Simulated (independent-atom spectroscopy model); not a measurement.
Calculated: specular X-ray reflectivity by Parratt recursion with Névot-Croce roughness and Henke factors; no beam divergence or background; θ is the grazing angle of incidence, not 2θ. Photon energy 8047.8 eV (λ = 1.5406 Å).

**Question.** A film of Ag lies on Si (density 2.33 g/cm³, roughness 0.35 nm). What thickness, density and surface roughness give this curve?

```
θ (°)  log₁₀ R
  0.1    -0.02
 0.15    -0.03
  0.2    -0.04
 0.25    -0.07
  0.3    -0.10
 0.35    -0.15
  0.4    -0.24
 0.45    -0.38
  0.5    -0.62
 0.55    -1.01
  0.6    -1.63
 0.65    -2.56
  0.7    -2.21
 0.75    -1.89
  0.8    -1.81
 0.85    -1.88
  0.9    -2.05
 0.95    -2.34
    1    -2.80
 1.05    -3.61
  1.1    -3.62
 1.15    -3.07
  1.2    -2.83
 1.25    -2.76
  1.3    -2.80
 1.35    -2.94
  1.4    -3.19
 1.45    -3.60
  1.5    -4.35
 1.55    -4.72
  1.6    -3.97
 1.65    -3.65
  1.7    -3.53
 1.75    -3.52
  1.8    -3.61
 1.85    -3.79
  1.9    -4.11
 1.95    -4.67
    2    -5.96
 2.05    -4.99
  2.1    -4.47
 2.15    -4.26
  2.2    -4.18
 2.25    -4.21
  2.3    -4.34
 2.35    -4.57
  2.4    -4.97
 2.45    -5.77
  2.5    -6.54
 2.55    -5.39
```

**Answer.** The curve was made with thickness 9.03 nm, density 10.34 g/cm³ and roughness 0.41 nm. In a fit the fringe spacing fixes the thickness, the fringe contrast, and the critical angle where the film's is the higher one, the density, and the decay at high angle the roughness. Three successive clear minima on this grid, from 1.55° to 2.5°, give λ/(2Δsin θ) ≈ 9.3 nm without a refraction correction.
